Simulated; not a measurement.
## BaH2: pressure against volume

Reference cell: an entry of the Crystallography Open Database (COD) whose atoms were relaxed with PBE, the cell held.

Space group Pnma (No. 62); a = 6.7920, b = 4.1680, c = 7.8580 Å.

| site | Wyckoff | site symmetry | x | y | z |
| --- | --- | --- | --- | --- | --- |
| Ba | 4c | .m. | 0.2606 | 0.2500 | 0.8882 |
| H5 | 4c | .m. | 0.0279 | 0.2500 | 0.1812 |
| H9 | 4c | .m. | 0.6459 | 0.2500 | 0.9282 |

One atom of each set is listed.

Computed with an electronic-structure code: DFT, PBE, plane waves and PAW, scalar-relativistic, 420 eV cutoff, Γ-centred 4×7×4 k-points, Fermi–Dirac smearing 0.02 eV.


| V/V₀ | pressure (GPa) | gap on the k-mesh (eV) |
| --- | --- | --- |
| 0.97 | 1.0 | 2.89 |
| 1.00 | ? | ? |
| 1.02 | -0.6 | 2.93 |
| 1.04 | -1.2 | 2.93 |
| 1.06 | -1.7 | 2.92 |

**Question.** Estimate the row at V/V₀ = 1.00, the equilibrium volume and the bulk modulus.

**Answer.** pressure (GPa): 0.0; gap on the k-mesh (eV): 2.92. Worked: a parabola in ln(V/V₀) through the other 4 rows gives 0.0 GPa there. It crosses zero pressure at V/V₀ = 0.999, the equilibrium volume of this functional, where the bulk modulus is B = −dP/d ln V = 31 GPa. The shape of the cell is held, so in this non-cubic crystal both values are those of uniform scaling, and B is an upper bound to the hydrostatic one. The gap hardly moves (2.89 to 2.93 eV).

PBE gaps are too small, by a third to a half in many semiconductors; their changes with volume are better.

Timing: 5 timed runs behind this (inputs of 12 atoms) took 37 s to 2 min of wall time each (median 41 s), on one thread of Arm Neoverse N1. Launch command: `dft run input.yaml --threads 1 --pin off --max-ram 2560MiB --backend cpu --events-out ev --progress --plain --runs-dir out`. The hosts were shared, so the times are rough. The program was a development build.
